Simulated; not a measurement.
K$_{2}$PtCl$_{6}$:
```yaml
crystal:
  lattice:
    - [0.00000, 4.96879, 4.96879]
    - [4.96879, 0.00000, 4.96879]
    - [4.96879, 4.96879, 0.00000]
  atoms:
    - { symbol: K, position: [0.25000, 0.25000, 0.25000] }
    - { symbol: K, position: [0.75000, 0.75000, 0.75000] }
    - { symbol: Pt, position: [0.00000, 0.00000, 0.00000] }
    - { symbol: Cl, position: [0.76671, 0.23329, 0.23329] }
    - { symbol: Cl, position: [0.23329, 0.76671, 0.76671] }
    - { symbol: Cl, position: [0.23329, 0.76671, 0.23329] }
    - { symbol: Cl, position: [0.76671, 0.23329, 0.76671] }
    - { symbol: Cl, position: [0.23329, 0.23329, 0.76671] }
    - { symbol: Cl, position: [0.76671, 0.76671, 0.23329] }
```

Relaxed with HSE06.

Q: Give the Bader charges and basin volumes of the independent atoms, HSE06 (plane waves, PAW).

A: 

```tsv
atom	Bader charge (e)	Bader volume (Å³)
K1	+0.90	22.8
Pt3	+1.07	14.0
Cl4	-0.48	30.7
```

Space group Fm-3m. A made-up cell: these elements were put on the sites of a structure type; the Crystallography Open Database files this formula in space group No. 225, but the cells were not matched. Its standing as an ambient phase is unchecked. Symmetry was held in the HSE06 relaxation; whether a distortion lowers the energy is not shown. No spin polarisation was allowed. Scalar-relativistic: spin–orbit coupling is off unless named, which matters more the heavier the elements.

Potentials: the later of the program's two PAW sets.
